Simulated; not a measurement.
Simulated powder pattern, Cu Kα, λ = 1.54184 Å (kinematic, ideal powder, no thermal factors, no anomalous dispersion; the 30 strongest lines at most, above 1 %, up to 2θ = 90°):

```
2θ (°)  d (Å)  I/Imax (%)
------  -----  ----------
22.25   3.996          44
31.66   2.826         100
45.39   1.998          41
51.11   1.787          18
56.40   1.631          37
66.14   1.413          23
70.72   1.332         8.4
75.19   1.264          16
83.87   1.154         7.6
88.14   1.108         3.8
```

The pattern belongs to a structure relaxed with r²SCAN in a plane-wave PAW code.

**Question.** Which of these materials gives this?
A. HgSe, zinc blende
B. BeSe, zinc blende
C. KNbO3, cubic perovskite
D. TaC, rock salt

**Answer.** C, KNbO3, cubic perovskite

**Question.** Give the lattice parameters.

**Answer.** a = 3.996 Å.

Space group Pm-3m (cubic perovskite). This is a known high-temperature phase of the composition, computed here at zero pressure and temperature. The r²SCAN relaxation kept the symmetry of its start. At this level the phase is dynamically unstable (imaginary phonons). No spin polarisation was allowed.

Potentials: the later of the program's two PAW sets.
